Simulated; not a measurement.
Input:

Input:
```yaml
crystal:
  lattice:
    - [3.5914742813, 0.0, 0.0]
    - [0.0, 3.5914742813, 0.0]
    - [0.0, 0.0, 10.2788558942]
  atoms:
    - { symbol: Zn, position: [0.0, 0.0, 0.0] }
    - { symbol: Zn, position: [0.5, 0.5, 0.5] }
    - { symbol: Cl, position: [0.5, 0.0, 0.130607632] }
    - { symbol: Cl, position: [0.5, 0.0, 0.630607632] }
    - { symbol: Cl, position: [0.0, 0.5, 0.369392368] }
    - { symbol: Cl, position: [0.0, 0.5, 0.869392368] }
kpoints:
  mp_grid: { grid: [8, 8, 3] }
basis: { xc_grid: 2 }
hamiltonian:
  xc: lda
  pseudopotentials: { kind: paw }
scf:
  occupations: { method: gaussian, width: 0.01 }
relax:
  f_tol: 0.002
  max_steps: 60
  cell: { stress_tol: 0.008 }
output: { eigenvalues: true }
```

Output (shortened):

```
Pseudopotential: Zn, paw, valence charge 12
Pseudopotential: Cl, paw, valence charge 7
Functional definition: SPW92
Crystal: 6 atoms, lattice volume = 132.584 Å³
Basis set: ecut = 420 eV, 2571 PW (Γ), exchange–correlation on 50×50×144 points (8 copies of the dense FFT grid, shifted against one another)
Bands: 32, of which v1, the nominal top of the filled ones, is band 26 counted from 1 (25 counted from 0)
Symmetry: 16 space group operations
Space group: P42/nmc (ITA 137), of the structure as read, at distance tolerance 5.1e-5 Å
k-points: 30 of 192
SCF iter   1: F=—  HF=-10675.415162 eV  |F-HF|=—  |Δ(HF+E_count)|=         —  Δρ=7.45e-3  dr2=6.51e-2  ethr=1.77e-3  ⟨swp⟩=7.3  Hψ=4430  notcnv=0
preconditioner: auto → Resta (q_TF=auto, 2.334 Å⁻¹)
SCF iter   2: F=—  HF=-10675.398517 eV  |F-HF|=—  |Δ(HF+E_count)|=   1.66e-2  Δρ=3.44e-3  dr2=1.48e-2  ethr=1.25e-4  ⟨swp⟩=3.0  Hψ=2020  notcnv=0  defer=56
SCF iter   3: F=—  HF=-10675.395639 eV  |F-HF|=—  |Δ(HF+E_count)|=   2.88e-3  Δρ=1.97e-3  dr2=3.01e-3  ethr=2.84e-5  ⟨swp⟩=2.2  Hψ=1696  notcnv=0  defer=56
SCF iter   4: F=—  HF=-10675.394191 eV  |F-HF|=—  |Δ(HF+E_count)|=   1.45e-3  Δρ=4.99e-4  dr2=2.50e-4  ethr=5.78e-6  ⟨swp⟩=2.0  Hψ=1688  notcnv=0  defer=56
SCF iter   5: F=—  HF=-10675.394192 eV  |F-HF|=—  |Δ(HF+E_count)|=   1.22e-6  Δρ=9.73e-5  dr2=1.74e-5  ethr=4.80e-7  ⟨swp⟩=2.6  Hψ=1747  notcnv=0  defer=56
SCF iter   6: F=—  HF=-10675.394200 eV  |F-HF|=—  |Δ(HF+E_count)|=   7.74e-6  Δρ=3.96e-5  dr2=1.78e-6  ethr=3.35e-8  ⟨swp⟩=3.0  Hψ=1766  notcnv=0  defer=56
SCF iter   7: F=-10675.394201 eV  HF=-10675.394201 eV  |F-HF|=1.19e-8  |Δ(HF+E_count)|=   5.17e-7  Δρ=5.96e-6  dr2=5.95e-8  ethr=1.92e-10  ⟨swp⟩=7.4  Hψ=4888  notcnv=0
SCF 1 converged in 7 iterations: F = -10675.394201 eV  dr2 = 5.95e-8
relax step   1: F+E_penalty+E_count = -10675.39420065 eV  Δ(F+E_penalty+E_count) = +0.000e0 eV  max|allowed force component| = 1.055e-3 eV/Å  Δτ_max = 0.0000 Å  P = -0.002 GPa  Ω = 132.584 Å³  (7 SCF iters, dr2 threshold 1.00e-7 eV, accepted)
Crystal: 6 atoms, lattice volume = 132.584 Å³
iter 1 solved again at ethr=3.14e-7 eV; its pass at ethr=3.10e-3 eV (dr2=1.63e-4 eV) is discarded
SCF iter   1: F=—  HF=-10675.394207 eV  |F-HF|=—  |Δ(HF+E_count)|=         —  Δρ=6.77e-6  dr2=7.39e-8  ethr=3.14e-7  ⟨swp⟩=3.0  Hψ=7130  notcnv=0
preconditioner: auto → Resta (q_TF=auto, 2.334 Å⁻¹)
SCF iter   2: F=—  HF=-10675.394201 eV  |F-HF|=—  |Δ(HF+E_count)|=   6.08e-6  Δρ=3.17e-6  dr2=1.79e-8  ethr=1.42e-10  ⟨swp⟩=2.6  Hψ=1866  notcnv=0
SCF iter   3: F=—  HF=-10675.394201 eV  |F-HF|=—  |Δ(HF+E_count)|=   1.30e-8  Δρ=1.45e-6  dr2=3.49e-9  ethr=3.43e-11  ⟨swp⟩=2.1  Hψ=1584  notcnv=0
SCF iter   4: F=—  HF=-10675.394201 eV  |F-HF|=—  |Δ(HF+E_count)|=   3.37e-9  Δρ=1.07e-6  dr2=1.05e-9  ethr=6.71e-12  ⟨swp⟩=2.0  Hψ=1520  notcnv=0
SCF iter   5: F=—  HF=-10675.394201 eV  |F-HF|=—  |Δ(HF+E_count)|=  5.07e-10  Δρ=2.64e-7  dr2=4.71e-11  ethr=2.02e-12  ⟨swp⟩=2.0  Hψ=1592  notcnv=0
SCF iter   6: F=—  HF=-10675.394201 eV  |F-HF|=—  |Δ(HF+E_count)|=  2.18e-11  Δρ=3.69e-8  dr2=1.63e-12  ethr=1.00e-12  ⟨swp⟩=1.0  Hψ=960  notcnv=0
SCF iter   7: F=-10675.394201 eV  HF=-10675.394201 eV  |F-HF|=1.82e-12  |Δ(HF+E_count)|=  1.82e-12  Δρ=7.68e-9  dr2=5.10e-14  ethr=1.00e-12  ⟨swp⟩=4.1  Hψ=3438  notcnv=0
SCF 2 converged in 7 iterations: F = -10675.394201 eV  dr2 = 5.10e-14
relax step   2: F+E_penalty+E_count = -10675.39420066 eV  Δ(F+E_penalty+E_count) = -1.453e-8 eV  max|allowed force component| = 1.065e-3 eV/Å  Δτ_max = 0.0000 Å  P = -0.002 GPa  Ω = 132.584 Å³  stress off target by 3.04e-3 GPa  SCF on the basis re-selected at …
basis re-selected at this cell: Δ(F+E_penalty+E_count) = -1.453e-8 eV, ΔP =  0.000 GPa vs the last step
the relaxation is at rest under the 16 symmetry operations that the run kept from its start: a minimum is not shown …
SCF converged after 7 iterations
Free energy (F): -10675.394201 eV
Harris-Foulkes:  -10675.394201 eV  (|F-HF|=1.82e-12)
Internal energy: -10675.394201 eV  (E = F + TS)
E sigma→0 (E₀):  -10675.394201 eV
Fermi energy:    4.516011 eV
--- Per-component energies (eV) ---
  E_band       = -122.789494
  E_kinetic    = 907.094848
  E_local      = -5296.306639  (includes V_loc(G=0)·N_el)
  E_nonlocal   = 1360.612760
  E_hartree    = 2146.382326
  E_xc         = -692.532925
  E_vxc        = -590.156548  (∫ρ·V_xc dr)
  E_paw        = -6018.226770  (= ΣΔE_a)
  E_vpaw       = -796.798238  (= ΣTr[D̂ρ^β])
  E_aug_tail   = -0.000330  (compensation charges beyond the density's cutoff)
  E_ewald      = -3086.293721
  E_core_change = 3.876250  (= ΣΔE_core)
  E_smearing   =  0.000000  (= −TS)
  E_closure    =  0.000000  (closes the sum)
  Σ components = -10675.394201   (vs F -10675.394201, Δ=0.00e0)
  [band-id]    e_kinetic+e_local+e_nonlocal+2·e_hartree+e_vxc+e_vpaw+e_augmentation_tail = -122.789495   (vs E_band -122.789494, Δ=-1.60e-6)
--- Forces (eV/Å), atoms counted from 1 ---
  atom   1  Zn     0.00000000     0.00000000     0.00000000
  atom   2  Zn     0.00000000     0.00000000     0.00000000
  atom   3  Cl     0.00000000     0.00000000     0.00106488
  atom   4  Cl     0.00000000     0.00000000     0.00106488
  atom   5  Cl     0.00000000     0.00000000    -0.00106488
  atom   6  Cl     0.00000000     0.00000000    -0.00106488
  max |Σ_I F_I| component: 4.16e-17 eV/Å
--- Stress (GPa, compression-positive) ---
       -0.001928       0.000000       0.000000
        0.000000      -0.001928       0.000000
        0.000000       0.000000      -0.003043
  P = ⅓ Tr σ = -0.0023 GPa (-0.023 kbar)
--- Band table (eV; the first three rows and the last of 30) ---
  k-point 0: bands = ["-11.7660", "-11.4349", "-11.2195", "-10.8380", "-3.0069", "-3.0069", "-2.9772", "-2.9772", "-2.8930", "-2.8138", "-2.6775", "-2.6750", "-2.3499", "-2.3496", "-0.8906", "-0.2121", "0.9603", "0.9603", "1.2794", "1.3152", "1.3152", …
  k-point 1: bands = ["-11.7133", "-11.5703", "-11.0717", "-10.9034", "-3.0049", "-3.0049", "-2.9794", "-2.9794", "-2.8759", "-2.8366", "-2.6766", "-2.6752", "-2.3498", "-2.3497", "-0.7551", "-0.4312", "1.0252", "1.0252", "1.2099", "1.2099", "1.6079", …
  k-point 2: bands = ["-11.7021", "-11.3894", "-11.1895", "-10.8362", "-3.0060", "-3.0003", "-2.9916", "-2.9730", "-2.8531", "-2.7540", "-2.6697", "-2.6269", "-2.3699", "-2.3695", "-0.8784", "-0.4275", "0.6275", "0.6864", "1.0413", "1.3756", "1.5791", …
  k-point 29: bands = ["-10.8169", "-10.8169", "-10.8144", "-10.8144", "-2.8559", "-2.8559", "-2.7586", "-2.7586", "-2.6997", "-2.6997", "-2.3895", "-2.3895", "-2.3654", "-2.3654", "-1.7171", "-1.7171", "-0.1801", "-0.1801", "0.6886", "0.6886", "0.8337", …
--- Relaxed structure (1 steps of the walk, 1 accepted, 1 SCFs on fresh bases) ---
  F+E_penalty+E_count = -10675.39420066 eV   max|allowed force component| = 1.065e-3 eV/Å   (the final SCF, on the basis selected at the relaxed cell)
  cell:  # Å, volume = 132.5838 Å³
    - [3.5914742813, 0.0, 0.0]
    - [0.0, 3.5914742813, 0.0]
    - [0.0, 0.0, 10.2788558942]
  atoms:
    - { symbol: Zn, position: [0.0, 0.0, 0.0] }
    - { symbol: Zn, position: [0.5, 0.5, 0.5] }
    - { symbol: Cl, position: [0.5, 0.0, 0.130607632] }
    - { symbol: Cl, position: [0.5, 0.0, 0.630607632] }
    - { symbol: Cl, position: [0.0, 0.5, 0.369392368] }
    - { symbol: Cl, position: [0.0, 0.5, 0.869392368] }
```

Cost: about 21 core-seconds (a rough figure) on shared cores.

Space group P4_2/nmc. The first step of the workflow began from a Materials Project structure, measured or hypothetical; the Crystallography Open Database files this formula in space group No. 137, but the cells were not matched. Its standing as an ambient phase is unchecked. Symmetry was held in the LDA relaxation; its stability against distortions is not shown here. A crystal of weakly bound layers computed without a dispersion correction: the cell and the soft elastic constants depend strongly on that.

Potentials: the later of the program's two PAW sets.

The program is a plane-wave DFT code.
